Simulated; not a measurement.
ZrCo₃B₂: reading a single point

```xyz
6
Lattice="2.4109 4.1758 0.0000 -2.4109 4.1758 0.0000 0.0000 0.0000 2.9888" Properties=species:S:1:pos:R:3 pbc="T T T"
Co    0.0000    4.1758    1.4944
Co    1.2054    2.0879    1.4944
Co   -1.2054    2.0879    1.4944
B    -0.0002    2.7840    0.0000
B    -0.0002    5.5675    0.0000
Zr    0.0000    0.0000    0.0000
```

Single point with r2SCAN, no spin polarisation. Cutoff 500 eV, PAW datasets, 6×6×9 Γ-centred k mesh, tetrahedron filling.

- Formation energy: -0.49 eV an atom against the elements' usual phases (free molecules for gases, crystals otherwise, with no correction for O₂ or N₂), so it is bound against them; other compounds may still compete. Relaxing would lower it.
- Charges: Bader charges in e: Zr +1.73, Co -0.28, B -0.44. In the mean Zr gives up most and B takes most.
- Electronic structure: It is a metal, with about 2.7 states/eV a cell as the mean within 0.25 eV of the Fermi level, mostly Co d (61 %) and Zr d (22 %).
- Stress: The pressure is 3.1 GPa (compression positive), so with the atoms held at these fractions the cell would first expand. The principal stresses 2.4, 2.4, 4.5 GPa differ, so its shape would change too.

Origin: a known structure type with other elements, at an estimated volume, so it need not be a known compound. Caveats: empty levels are not fully converged; no spin polarisation, so a magnetic state may lie lower; forces and stress under tetrahedra may miss the slope of the energy.

Time and hardware: the run behind this (6 atoms in its input) took 49 s on one thread (processor not recorded). The program was a development build.
